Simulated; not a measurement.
Input file for the program:

Input:
```yaml
crystal:
  lattice:
    - [0.0, 3.1685548909, 3.1685548909]
    - [3.1685548909, 0.0, 3.1685548909]
    - [3.1685548909, 3.1685548909, 0.0]
  atoms:
    - { symbol: Si, position: [0.0, 0.0, 0.0] }
    - { symbol: Mg, position: [0.25, 0.25, 0.25] }
    - { symbol: Mg, position: [0.75, 0.75, 0.75] }
kpoints:
  mp_grid: { grid: [6, 6, 6] }
hamiltonian:
  xc: hse06
  pseudopotentials: { kind: paw }
scf:
  occupations: { method: fixed }
checkpoint: { read: static.run }
output: { bader: true, populations: true }
```

Output (shortened):

```
WARN checkpoint.read: basis.xc_grid differs: saved 2, current 1 (points along each axis for each point of the dense box …
WARN checkpoint.read: where the exact-exchange loop starts from the saved orbitals it accepts no state on its first cycle, because this run solves another …
Pseudopotential: Si, paw, valence charge 4
Pseudopotential: Mg, paw, valence charge 10
Functional definition: HSE06
davidson cushion auto → on  (no smearing: the cushion is to keep the highest requested band from converging to the state above it …
Crystal: 3 atoms, lattice volume = 63.623 Å³
Basis set: ecut = 420 eV, 1243 PW (Γ)
Bands: 16, of which v1, the nominal top of the filled ones, is band 12 counted from 1 (11 counted from 0)
Symmetry: 48 space group operations
Space group: Fm-3m (ITA 225), of the structure as read, at distance tolerance 4.0e-5 Å
k-points: 16 of 216
Exchange kernel: α = 0.2500, screened, ω = 0.2079 Å⁻¹, Wigner–Seitz truncation, v(0) = 1046.8850 eV·Å³, q-mesh 6×6×6, nearest image of the exchange supercell L …
Frozen-core exchange: fock
iter 1 solved again at ethr=4.42e-10 eV; its pass at ethr=1.00e-1 eV (dr2=1.06e-7 eV) is discarded
SCF iter   1: F=—  HF=-4484.991927 eV  |F-HF|=—  |Δ(HF+E_count)|=         —  Δρ=1.42e-5  dr2=3.38e-7  ethr=4.42e-10  ⟨swp⟩=4.5  Hψ=1336  notcnv=0
preconditioner: auto → none
iter 2 solved again at ethr=1.05e-11 eV; its pass at ethr=4.42e-10 eV (dr2=2.52e-9 eV) is discarded
SCF iter   2: F=-4484.991927 eV  HF=-4484.991927 eV  |F-HF|=1.01e-9  |Δ(HF+E_count)|=   1.19e-7  Δρ=2.49e-6  dr2=3.33e-8  ethr=1.05e-11  ⟨swp⟩=2.7  Hψ=1325  notcnv=0
SCF 1 converged in 2 iterations: F = -4484.991927 eV  dr2 = 3.33e-8
hybrid outer 1: dexx = +4.292e-8 eV, tail = 1.43e-6 eV
Crystal: 3 atoms, lattice volume = 63.623 Å³
Exchange kernel: α = 0.2500, screened, ω = 0.2079 Å⁻¹, Wigner–Seitz truncation, v(0) = 1046.8850 eV·Å³, q-mesh 6×6×6, nearest image of the exchange supercell L …
Frozen-core exchange: fock
SCF iter   1: F=—  HF=-4484.991936 eV  |F-HF|=—  |Δ(HF+E_count)|=         —  Δρ=1.40e-5  dr2=2.89e-7  ethr=2.99e-8  ⟨swp⟩=2.0  Hψ=576  notcnv=0
preconditioner: auto → none
iter 2 solved again at ethr=1.91e-12 eV; its pass at ethr=1.18e-9 eV (dr2=4.58e-10 eV) is discarded
SCF iter   2: F=-4484.991936 eV  HF=-4484.991936 eV  |F-HF|=5.42e-10  |Δ(HF+E_count)|=   1.09e-7  Δρ=1.43e-6  dr2=6.45e-9  ethr=1.91e-12  ⟨swp⟩=4.1  Hψ=1644  notcnv=0
SCF 2 converged in 2 iterations: F = -4484.991936 eV  dr2 = 6.45e-9
hybrid outer 2: dexx = +3.045e-8 eV, tail = 1.36e-8 eV, Δε = 5.30e-4 eV (about 8.00e-5 eV left of the loop's levels)
hybrid SCF converged: 2 outer / 4 inner (+0 warm-up), last move |dexx| = 3.04e-8 eV, tail = 1.36e-8 eV
Stability not checked (fock_operator)
Free energy (F): -4484.991936 eV
Frozen-core exchange: fock
Harris-Foulkes:  -4484.991936 eV  (|F-HF|=5.42e-10)
Internal energy: -4484.991936 eV  (E = F + TS)
E sigma→0 (E₀):  -4484.991936 eV
Fermi energy:    5.693447 eV
--- Per-component energies (eV) ---
  E_band       = -774.295108
  E_kinetic    = 191.010121
  E_local      = -3394.833186  (includes V_loc(G=0)·N_el)
  E_nonlocal   = 214.982877
  E_hartree    = 1233.087394
  E_xc         = -92.420634
  E_vxc        = -98.595344  (∫ρ·V_xc dr)
  E_exx        = -107.729259  (= α·E_x^exact, valence–valence)
  E_paw        = -1010.415403  (= ΣΔE_a)
  E_vpaw       = 62.423687  (= ΣTr[D̂ρ^β])
  E_aug_tail   = 0.000000  (compensation charges beyond the density's cutoff)
  E_ewald      = -1518.544967
  E_core_change = -0.128879  (= ΣΔE_core)
  E_smearing   =  0.000000  (= −TS)
  E_closure    =  0.000000  (closes the sum)
  Σ components = -4484.991936   (vs F -4484.991936, Δ=0.00e0)
  [band-id]    e_kinetic+e_local+e_nonlocal+2·e_hartree+e_vxc+2·e_exx+e_vpaw+e_augmentation_tail = -774.295575   (vs E_band -774.295108, Δ=-4.67e-4)
--- Band table (eV; the first three rows and the last of 16) ---
  k-point 0: bands = ["-75.5074", "-75.5040", "-40.4022", "-40.4022", "-40.4022", "-40.3879", "-40.3879", "-40.3879", "-4.5722", "5.6934", "5.6934", "5.6934", "8.2338", "8.8453"]
  k-point 1: bands = ["-75.5072", "-75.5042", "-40.4015", "-40.4013", "-40.4013", "-40.3891", "-40.3889", "-40.3889", "-4.2918", "3.8538", "5.4264", "5.4264", "8.2337", "9.2802"]
  k-point 2: bands = ["-75.5065", "-75.5048", "-40.3994", "-40.3988", "-40.3988", "-40.3921", "-40.3917", "-40.3917", "-3.5425", "1.5317", "5.0547", "5.0547", "7.7355", "9.0970"]
  k-point 15: bands = ["-75.5059", "-75.5053", "-40.4065", "-40.4054", "-40.4002", "-40.3909", "-40.3859", "-40.3852", "-2.2724", "1.1878", "2.3956", "2.9194", "7.8935", "8.4131"]
  guard bands above this table: 2 of the run's 16 bands. The solve was not asked for them (output.publish_guard_bands: true or output.eigenvalues …
--- Löwdin populations: 3 sites ---
  site symbol       q [e]
     0     Si      6.3399
     1     Mg      8.6662
     2     Mg      8.6662
  spilling = 0.013650 (of n_electrons = 24.000000)
--- Bader charges: 3 sites ---
  site symbol  charge [e]  shift [e]
     0     Si     -3.0694     0.0002
     1     Mg      1.5347     0.0001
     2     Mg      1.5347     0.0001
  shift: an alarm, by how much a part of what the PAW files miss would move the charge. Where it is large, compare
  with a run on PAW files of another source; a small one proves nothing
  estimated error of the sums over rays = 2.3e-4 e
```

Cost: roughly 60 core-seconds on shared cores.

The HSE06 relaxation kept the symmetry of its start.

Potentials: the later of the program's two PAW sets.

The program is a plane-wave DFT code.
